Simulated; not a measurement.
Formation energies at 0 K from plane-wave PAW r²SCAN, against the elements in the same set-up, with no fitted corrections:

```
phase                               ΔH_f (eV/atom)
----------------------------------  --------------
ZrRh3, Cu3Au type                           -0.747
Zr2Rh, I4/mcm (Rh on 4a, Zr on 8h)          -0.593
```

### Question
Is ZrRh, CsCl type stable against these phases and the elements? Estimate its formation energy too.

### Answer
Its ΔH_f is -0.800 eV/atom. The lowest competing mixture is 0.60 Zr2Rh + 0.40 ZrRh3 (fractions of atoms) at -0.655 eV/atom, so it lies 146 meV/atom below it and is stable within this set. The full set behind this holds at least three quarters of the ordered compounds of these elements in the selection from the Crystallography Open Database that was checked; others could change the result.

Standing as an ambient phase not checked: ZrRh, CsCl type; ZrRh3, Cu3Au type; Zr2Rh, I4/mcm (Rh on 4a, Zr on 8h). All cells were relaxed under the symmetry of their starts (and spin orders); stability against distortions was not tested throughout. Rows with no word on spin ran without spin polarisation. Scalar-relativistic: spin–orbit coupling is off unless named, which matters more the heavier the elements.

Potentials: the later of the program's two PAW sets.

Formation energies count from the lowest solids of the elements computed at the same level, not from gases.
